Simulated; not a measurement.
A scan (energy over volume and axial ratio; atoms clamped) gave these values. Computed with PBEsol (plane waves to 420 eV, PAW, scalar-relativistic).

| Item | Result |
|---|---|
| Modulus against c/a change at fixed volume, (3/4V)·∂²E/∂(ln c/a)² (fit, atoms clamped) | 39 GPa, an upper bound as the atoms could relax |

Task: Of these crystals, all scanned alike, which one is it?
A. Re₂C (space group P6_3/mmc)
B. Sn (hypothetical cell, space group I4/mmm, four atoms per primitive cell)
C. GaAs (wurtzite)

Result: B, Sn (space group I4/mmm). The others have, for the modulus against c/a change at fixed volume, (3/4V)·∂²E/∂(ln c/a)²: GaAs 80 GPa, Re2C 357 GPa

All were relaxed with their symmetry unable to fall. Re2C is run without spin polarisation. Spin-orbit coupling is left out. This cell of Sn is hypothetical, made by putting Sn on the sites of a known structure type with four atoms per primitive cell, and isn't the simple body-centred tetragonal form seen under pressure; the measured ambient cells at hand have space group No. 141 or 227. This structure of GaAs comes from the Materials Project and wasn't matched to a measured cell, so whether it has been observed is unchecked; the measured ambient cells at hand have space group No. 216. This structure of Re2C comes from the Materials Project and wasn't matched to a measured cell, so whether it has been observed is unchecked. As the atoms are clamped, bonds stretch with the cell, which overstates energies and stresses. With partly filled bands, the response to shear is sensitive to the k mesh, so small differences along c/a are uncertain.

(Under strain, the slope of the energy per volume gives the stress and its curvature an elastic modulus.)
